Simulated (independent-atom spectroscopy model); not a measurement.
Calculated thin-foil intensities (RBEB ionisation, xraylib yields and rates) for an ideal detector. Only a fixed set of main lines is modelled (Kα, Kβ; from Sc Lℓ, Lη, Lα, Lβ1-4,6,15, Lγ1-3; from Gd Mα and Mβ, which are rough), and Siegbahn partners within 80 eV are merged at their weighted mean. Lines under 0.5 % are left out. Conditions: 200 keV beam, spectrum up to 20 keV.

Q: Which composition gives this spectrum?

```tsv
energy (keV)	relative intensity
0.395	2.0
0.401	0.72
0.452	4.9
0.458	1.8
0.525	100.0
0.529	0.68
0.884	1.2
1.012	21.3
1.035	8.3
1.107	1.1
1.773	36.0
1.834	11.3
3.954	2.3
4.331	0.74
4.465	60.0
4.509	22.4
4.827	26.7
4.897	10.5
4.932	2.9
4.994	0.52
5.157	9.5
5.531	4.3
5.804	2.4
7.387	0.99
8.391	21.1
8.631	19.9
9.525	1.4
9.572	2.7
9.672	9.4
9.819	1.8
9.960	3.7
11.285	1.8
11.646	0.81
```

In this model the signal per atom, relative to the largest, is 0.622 for the peak at 4.509, 0.309 for the peak at 0.525, 0.591 for the peak at 1.012, 1.00 for the peak at 1.773, 0.556 for the peak at 4.465.

A. Ba₃TiZnWO₉
B. Ba₃Ti₂ZnW₂O₈
C. Ba₂Ti₂Zn₃W₂O₁₈
D. Ba₂TiZn₃WO₁₈

A: A. Assignments: 0.395 Ti Lℓ, 0.401 Ti Lη, 0.452 Ti Lα1,2, 0.458 Ti Lβ1, 0.525 O Kα1,2, 0.529 Ti Lβ3,4, 0.884 Zn Lℓ, 1.012 Zn Lα1,2, 1.035 Zn Lβ1, 1.107 Zn Lβ3,4, 1.773 W Mα1,2, 1.834 W Mβ, 3.954 Ba Lℓ, 4.331 Ba Lη, 4.465 Ba Lα1,2, 4.509 Ti Kα1,2, 4.827 Ba Lβ1, 4.897 Ba Lβ3,4, 4.932 Ti Kβ1,3, 4.994 Ba Lβ6, 5.157 Ba Lβ2,15, 5.531 Ba Lγ1, 5.804 Ba Lγ2,3, 7.387 W Lℓ, 8.391 W Lα1,2, 8.631 Zn Kα1,2, 9.525 W Lβ4, 9.572 Zn Kβ1,3, 9.672 W Lβ1, 9.819 W Lβ3, 9.960 W Lβ2,15, 11.285 W Lγ1, 11.646 W Lγ2,3. Intensity over signal per atom gives Ti 22.4/0.622 ≈ 36, O 100.0/0.309 ≈ 320, Zn 21.3/0.591 ≈ 36, W 36.0/1.00 ≈ 36, Ba 60.0/0.556 ≈ 110, in the ratio 1 : 9 : 1 : 1 : 3.
